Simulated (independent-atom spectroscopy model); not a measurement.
Calculated for a thin film: kinematic factor at the mean atomic weight, Rutherford cross section in the laboratory frame with L'Ecuyer screening, area = atoms × cross section. Energy loss, isotope splitting and nuclear resonances are left out, resolution is ideal, and atoms about as light as the ion give no peak. Conditions: 2.3 MeV ⁴He ions, scattering angle 170°.

Question: Which composition gives this spectrum?

```
energy (keV)  relative intensity
         834                 5.3
        1756                11.2
        1803                13.8
        2051               100.0
```

In this model the signal per atom, relative to the largest, is 0.0175 for the peak at 834, 0.224 for the peak at 1756, 0.277 for the peak at 1803, 1.00 for the peak at 2051.

A. La₂Zn₃CoO₆
B. La₂Zn₂CoO₅
C. La₂ZnCoO₆
D. La₂Zn₃CoO₄

Answer: C. Assignments: 834 O, 1756 Co, 1803 Zn, 2051 La. Intensity over signal per atom gives O 5.3/0.0175 ≈ 300, Co 11.2/0.224 ≈ 50, Zn 13.8/0.277 ≈ 50, La 100.0/1.00 ≈ 100, in the ratio 6 : 1 : 1 : 2.
